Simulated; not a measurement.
One crystal and one scan (scan of one atom of the cell) at two levels, PBE (plane waves to 420 eV, PAW, scalar-relativistic) and r2SCAN (plane waves to 500 eV, PAW, scalar-relativistic), each from its own relaxed cell and on its own mesh. The cell shown is that of PBE.

Starting cell, ZrN (rock salt):

```xyz
2
Lattice="0.0000 2.2976 2.2976 2.2976 0.0000 2.2976 2.2976 2.2976 0.0000" Properties=species:S:1:pos:R:3 pbc="T T T"
N      0.0000     0.0000     0.0000
Zr     2.2976     2.2976     2.2976
```

In this cell atom 1 (N, nearest neighbour Zr at 2.298 Å; its periodic images, 3.2 Å or more away, move with it) is moved by s along Cartesian x, unit vector (1.000, 0.000, 0.000); all other atoms and the cell stay fixed.

The energy includes the smearing's −TS. The PAW data are the program's earlier set. ZrN is run without spin polarisation. ZrN was relaxed with its symmetry unable to fall. (PBE) Left out: 4 of 11 points, with atoms too close for the PAW data. (r2SCAN) Left out: 4 of 11 points, with atoms too close for the PAW data. With partly filled bands, energies and forces of such displacements shift with the k mesh and the smearing. Both scans cover s from -0.414 to 0.414 Å.

ΔE (meV/cell), each from the undisplaced structure of its own level:

| s (Å) | PBE | r2SCAN |
|---|---|---|
| -0.414 | 956 | 993 |
| -0.276 | 397 | 413 |
| -0.138 | 96 | withheld |
| 0.000 | 0 | 0 |
| 0.138 | 96 | withheld |
| 0.276 | 397 | 413 |
| 0.414 | 956 | 993 |

Q: Estimate the r2SCAN value at -0.138 from the PBE value there and the ratio of the two levels in the two nearest given rows on that side of the minimum.

A: At -0.276 and -0.414 the ratio r2SCAN/PBE averages 1.040, which gives 1.040 × 96 = 100 meV/cell. The calculation gives 101 meV/cell, +5.2 % against PBE.

(A displaced cell: forces are minus the slopes of the energy, force constants its curvatures, and phonons follow from these.)
